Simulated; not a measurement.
SiGe:
```cif
data_GeSi
_chemical_formula_sum 'Ge1 Si1'
_space_group_name_H-M_alt 'P 1'
_space_group_IT_number 1
_cell_length_a 4.96960
_cell_length_b 4.96960
_cell_length_c 4.96960
_cell_angle_alpha 33.435
_cell_angle_beta 33.435
_cell_angle_gamma 33.435
loop_
_space_group_symop_operation_xyz
  'x, y, z'
loop_
_atom_site_label
_atom_site_type_symbol
_atom_site_fract_x
_atom_site_fract_y
_atom_site_fract_z
_atom_site_occupancy
Ge1 Ge 0.00000 0.00000 0.00000 1
Si1 Si 0.50000 0.50000 0.50000 1
```

Relaxed with PBEsol.

Q: Decompose the optical modes at the zone centre into irreducible representations, and say which are infrared and Raman allowed.

A: Point group -3m: Γ_opt = A2u + Eu. Infrared: A2u, Eu. Raman: none.

Q: Assign frequencies (DFPT, plane-wave PAW PBEsol).

A: Eu 34i, A2u 191 cm⁻¹.

Space group R-3m. The start of the workflow was typed in or built on a structure type; neither database checked (COD, Materials Project) lists it. Whether it is the stable phase at ambient conditions was not checked. The cell was relaxed with PBEsol under the symmetry of its start. At this level the phase is mechanically unstable. Its formation energy is positive at this level, so the cell may be metastable or incomplete. As this level gives no gap, phonon frequencies hold no LO–TO term and depend on the k-mesh and smearing (Fermi–Dirac, 0.1 eV here).

Potentials: the earlier of the program's two PAW sets. The files were generated under PBE; for other functionals the program regenerates the frozen cores, and for LDA and PBEsol the local potential too.
